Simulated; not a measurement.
# NbSiPt, vacancy hop by nudged elastic band

Input:

```yaml
crystal:
  lattice:
    - [6.386202, 0.0, 0.0]
    - [0.0, 7.604472, 0.0]
    - [0.0, 0.0, 7.327547]
  atoms:
    - { symbol: Nb, position: [0.02427933, 0.1269093, 0.16496267] }
    - { symbol: Nb, position: [0.47611833, 0.37053263, 0.66922246] }
    - { symbol: Nb, position: [0.52571305, 0.12350114, 0.33541815] }
    - { symbol: Nb, position: [0.97251613, 0.37104382, 0.8331867] }
    - { symbol: Pt, position: [0.14950913, 0.12832059, 0.56393636] }
    - { symbol: Pt, position: [0.34660678, 0.37506257, 0.06377836] }
    - { symbol: Pt, position: [0.65486167, 0.12621427, 0.93325831] }
    - { symbol: Pt, position: [0.85124666, 0.37924772, 0.43611266] }
    - { symbol: Si, position: [0.77119415, 0.12357613, 0.63348524] }
    - { symbol: Si, position: [0.72958089, 0.37096715, 0.13282189] }
    - { symbol: Si, position: [0.22823062, 0.37382557, 0.37021205] }
    - { symbol: Nb, position: [0.0241232, 0.62528892, 0.1720032] }
    - { symbol: Nb, position: [0.47247812, 0.87580946, 0.66897185] }
    - { symbol: Nb, position: [0.52765461, 0.62151981, 0.33083831] }
    - { symbol: Nb, position: [0.9710085, 0.87477214, 0.82781084] }
    - { symbol: Pt, position: [0.14786973, 0.62379658, 0.56108412] }
    - { symbol: Pt, position: [0.35050963, 0.87484469, 0.05953741] }
    - { symbol: Pt, position: [0.65068293, 0.62243354, 0.93805212] }
    - { symbol: Pt, position: [0.8537567, 0.87838557, 0.43689254] }
    - { symbol: Si, position: [0.77209077, 0.62834473, 0.63076198] }
    - { symbol: Si, position: [0.72742023, 0.87768847, 0.12961349] }
    - { symbol: Si, position: [0.27502453, 0.6261617, 0.87491754] }
    - { symbol: Si, position: [0.22587408, 0.87418089, 0.36725522] }
kpoints:
  mp_grid: { grid: [2, 2, 2] }
magnetization:
  spin_polarized: false
scf:
  occupations: { method: fermi_dirac, width: 0.1 }
hamiltonian:
  pseudopotentials: { kind: paw }
  xc: pbe
basis:
  ecutwfc: 420
neb:
  images: 5
  relax_end_points: true
  climbing: true
  f_tol: 0.05
  max_iterations: 40
  order_check: false
  final_atoms:
    - { symbol: Nb, position: [0.02427933, 0.1269093, 0.16496267] }
    - { symbol: Nb, position: [0.47611833, 0.37053263, 0.66922246] }
    - { symbol: Nb, position: [0.52571305, 0.12350114, 0.33541815] }
    - { symbol: Nb, position: [0.97251613, 0.37104382, 0.8331867] }
    - { symbol: Pt, position: [0.14950913, 0.12832059, 0.56393636] }
    - { symbol: Pt, position: [0.34660678, 0.37506257, 0.06377836] }
    - { symbol: Pt, position: [0.65486167, 0.12621427, 0.93325831] }
    - { symbol: Pt, position: [0.85124666, 0.37924772, 0.43611266] }
    - { symbol: Si, position: [0.77119415, 0.12357613, 0.63348524] }
    - { symbol: Si, position: [0.72958089, 0.37096715, 0.13282189] }
    - { symbol: Si, position: [0.22823062, 0.37382557, 0.37021205] }
    - { symbol: Nb, position: [0.0241232, 0.62528892, 0.1720032] }
    - { symbol: Nb, position: [0.47247812, 0.87580946, 0.66897185] }
    - { symbol: Nb, position: [0.52765461, 0.62151981, 0.33083831] }
    - { symbol: Nb, position: [0.9710085, 0.87477214, 0.82781084] }
    - { symbol: Pt, position: [0.14786973, 0.62379658, 0.56108412] }
    - { symbol: Pt, position: [0.35050963, 0.87484469, 0.05953741] }
    - { symbol: Pt, position: [0.65068293, 0.62243354, 0.93805212] }
    - { symbol: Pt, position: [0.8537567, 0.87838557, 0.43689254] }
    - { symbol: Si, position: [0.77209077, 0.62834473, 0.63076198] }
    - { symbol: Si, position: [0.27093084, 1.12565561, -0.1304381] }
    - { symbol: Si, position: [0.27502453, 0.6261617, 0.87491754] }
    - { symbol: Si, position: [0.22587408, 0.87418089, 0.36725522] }
```

The command:

```bash
dft run input.yaml --threads 4 --pin off --max-ram 8192MiB --backend cpu --events-out ev --progress --plain --runs-dir out
```

Origin of the cell: a database entry, scaled a little.

The cell is 1×2×1 cells of NbSiPt with one Si taken out; atom 21 (Si) hops into the empty site, 3.96 Å away before the end points are relaxed. All atoms were shaken by about 0.02 Å first.

Output (shortened):

```
SCF iter   1: F=—  HF=-141069.939976 eV  Δρ=5.09e-3  dr2=1.08e-1  defer=7
SCF iter   2: F=—  HF=-141069.937560 eV  Δρ=2.88e-3  dr2=3.93e-2  defer=8
SCF iter   3: F=—  HF=-141069.935254 eV  Δρ=4.22e-4  dr2=1.47e-3  defer=8
[… 2 lines left out …]
SCF iter   6: F=—  HF=-141069.934742 eV  Δρ=1.40e-5  dr2=1.76e-6  defer=8
SCF iter   7: F=—  HF=-141069.934742 eV  Δρ=4.46e-6  dr2=1.56e-7  defer=8
SCF iter   8: F=-141069.934742 eV  HF=-141069.934742 eV  Δρ=1.46e-6  dr2=1.41e-8
NEB iter   1: max|band force component| = 6.826e1 eV/Å  barrier→ = 50.9471 eV  barrier← = 50.9471 eV  Δτ_max = 0.2000 Å  (70 SCF iters)
NEB iter   2: max|band force component| = 3.145e1 eV/Å  barrier→ = 24.1603 eV  barrier← = 24.1604 eV  Δτ_max = 0.2000 Å  (44 SCF iters)
NEB iter   3: max|band force component| = 1.611e1 eV/Å  barrier→ = 13.1555 eV  barrier← = 13.1555 eV  Δτ_max = 0.1555 Å  (44 SCF iters)
NEB iter   4: max|band force component| = 8.001e0 eV/Å  barrier→ = 8.6393 eV  barrier← = 8.6393 eV  Δτ_max = 0.1615 Å  (38 SCF iters)
NEB iter   5: max|band force component| = 2.886e0 eV/Å  barrier→ = 7.1307 eV  barrier← = 7.1308 eV  Δτ_max = 0.0931 Å  (38 SCF iters)
NEB iter   6: max|band force component| = 8.674e-1 eV/Å  barrier→ = 6.7825 eV  barrier← = 6.7825 eV  Δτ_max = 0.0815 Å  (38 SCF iters)
NEB iter   7: max|band force component| = 6.240e-1 eV/Å  barrier→ = 6.6770 eV  barrier← = 6.6770 eV  Δτ_max = 0.1755 Å  (36 SCF iters)
NEB iter   8: max|band force component| = 7.877e-1 eV/Å  barrier→ = 6.5210 eV  barrier← = 6.5210 eV  Δτ_max = 0.0887 Å  (38 SCF iters)
NEB iter   9: max|band force component| = 6.516e-1 eV/Å  barrier→ = 6.3772 eV  barrier← = 6.3772 eV  Δτ_max = 0.1736 Å  (35 SCF iters)
NEB iter  10: max|band force component| = 4.071e-1 eV/Å  barrier→ = 6.2798 eV  barrier← = 6.2798 eV  CI = image 3  Δτ_max = 0.0457 Å  (38 SCF iters)
NEB iter  11: max|band force component| = 1.344e-1 eV/Å  barrier→ = 6.2388 eV  barrier← = 6.2388 eV  CI = image 3  Δτ_max = 0.0192 Å  (35 SCF iters)
NEB iter  12: max|band force component| = 5.272e-2 eV/Å  barrier→ = 6.2294 eV  barrier← = 6.2294 eV  CI = image 3  Δτ_max = 0.0384 Å  (31 SCF iters)
NEB iter  13: max|band force component| = 1.063e-1 eV/Å  barrier→ = 6.2263 eV  barrier← = 6.2263 eV  CI = image 3  Δτ_max = 0.0142 Å  (33 SCF iters)
NEB iter  14: max|band force component| = 3.170e-2 eV/Å  barrier→ = 6.2220 eV  barrier← = 6.2220 eV  CI = image 3  Δτ_max = 0.0000 Å  (30 SCF iters)
--- NEB band (7 images, 14 band iterations, 548 SCF iterations, 81 more in tests of the images' electronic states and relaxations of end points) ---
  forward barrier  = 6.222016 eV
  backward barrier = 6.222026 eV
  lagrangian_above_aufbau_ev (what the smearing adds, to first order; not taken off the barriers): saddle image -0.198879 eV, end points -0.167548 and -0.167483 eV
  climbing image's point = of an order that was not read
  energies are F+E_penalty+E_count in eV, relative to image 0
  image     s (Å)  Δ vs image 0  max|band force component| (eV/Å)
      0    0.0000      0.000000                                 —
      1    0.9244      1.759301                          2.034e-2
      2    1.8488      4.200928                          3.021e-2
  *   3    2.7733      6.222016                          3.170e-2
      4    3.6932      4.210112                          2.516e-2
      5    4.6130      1.749165                          1.828e-2
      6    5.5327     -0.000010                                 —
```

The converged band:

| image | path over all atoms (Å) | ΔF (eV) | Si x | y | z (Å) |
| --- | --- | --- | --- | --- | --- |
| 0 | 0.00 | 0.000 | 4.69 | 6.66 | 0.92 |
| 1 | 0.92 | 1.759 | 4.21 | 6.75 | 0.68 |
| 2 | 1.85 | 4.201 | 3.64 | 6.98 | 0.32 |
| 3 | 2.77 | 6.222 | 3.18 | 7.60 | 0.00 |
| 4 | 3.69 | 4.210 | 2.73 | 8.22 | -0.32 |
| 5 | 4.61 | 1.749 | 2.17 | 8.45 | -0.68 |
| 6 | 5.53 | 0.000 | 1.70 | 8.55 | -0.91 |

Highest image (3), forces in eV/Å:

```xyz
23
Lattice="6.386 0.000 0.000 0.000 7.604 0.000 0.000 0.000 7.328" Properties=species:S:1:pos:R:3:forces:R:3 pbc="T T T" image=3
Nb    0.211    1.215    1.386    0.005    0.018   -0.005
Nb    3.045    2.704    5.054    0.005    0.010   -0.010
Nb    3.305    0.864    2.362    0.013   -0.006   -0.017
Nb    6.313    3.128    6.087    0.003   -0.025    0.005
Pt    0.991    1.012    4.295    0.005    0.016   -0.008
Pt    2.209    2.740    0.441   -0.018   -0.032    0.007
Pt    5.004    0.984    6.659   -0.003    0.019    0.012
Pt    5.300    2.872    3.204    0.013   -0.012    0.020
Si    4.959    0.893    4.365   -0.025   -0.002    0.000
Si    4.539    2.827    0.857    0.000   -0.006    0.003
Si    1.631    2.863    2.824    0.021    0.001    0.027
Nb    0.076    4.466    1.244    0.002    0.027   -0.011
Nb    3.091    6.734    4.961   -0.004    0.005    0.012
Nb    3.342    4.902    2.273   -0.014   -0.011    0.007
Nb    6.173    6.394    5.942   -0.005   -0.004    0.000
Pt    1.087    4.727    4.128   -0.015    0.009   -0.020
Pt    1.359    6.621    0.683   -0.007   -0.028    0.011
Pt    4.180    4.862    6.885    0.014    0.025   -0.004
Pt    5.402    6.593    3.033    0.000   -0.014    0.003
Si    4.764    4.738    4.503   -0.015    0.001   -0.022
Si    3.180    7.599   -0.003   -0.007   -0.012   -0.016
Si    1.847    4.782    6.477    0.005    0.011   -0.002
Si    1.434    6.709    2.973    0.025    0.010    0.007
```

Barrier of this path: 6.22 eV forwards, 6.22 eV backwards, after 14 band iterations.

Caveats: no moments, though an odd count or open d shells may carry them; no spin-orbit coupling, though heavy elements are present; the k mesh is coarse if the cell is a metal; a small cell with a neutral vacancy and no spin, whose shape can make like sites unlike; the cell is held at a rescaled volume, and strain moves barriers; the hop was drawn among near neighbours and need not be the easiest path; few images and a loose tolerance, and neither the top nor the ends were tested for their order.

The run took 16 min on 4 threads of Arm Neoverse V1, with other jobs on the host, peak memory 2.9 GiB, from the program's own first density.
